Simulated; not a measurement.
An unreduced description of a crystal follows.

```xyz
12
Lattice="7.2722 0.0000 7.2722 0.0000 -7.2722 7.2722 7.2722 -7.2722 7.2722" Properties=species:S:1:pos:R:3 pbc="T T T"
In     2.9383    -7.7676     8.2879
In    12.0285   -13.2218    19.1962
In     4.7563    -9.5857    11.9240
In     8.3924   -11.4037    13.7420
In     8.3924    -4.1315    10.1059
In     6.5744    -7.7676     8.2879
P      4.7563    -7.7676    10.1059
P      2.9383    -4.1315     4.6518
P      6.5744   -11.4037    11.9240
P      8.3924   -13.2218    15.5601
P      8.3924    -9.5857    15.5601
P     12.0285    -7.7676    13.7420
```

Reduce this cell to its standard setting and name the space group.

Cubic, point group m-3m, Pearson symbol cP12; the primitive cell holds 12 atoms. Sites, in one of the equivalent choices of origin:

Space group Pm-3n (No. 223); a = b = c = 7.2722 Å, α = β = γ = 90.00°

```
atom  site  symmetry       x       y       z
----  ----  --------  ------  ------  ------
In      6c     -4m.2  0.0000  0.5000  0.2500
P       6d     -4m.2  0.0000  0.2500  0.5000
```

Relaxed structure: r2SCAN, not spin-polarised, no dispersion term. These elements were put into this structure type; it need not be a real phase. By spglib and pymatgen, symprec 0.01 Å.
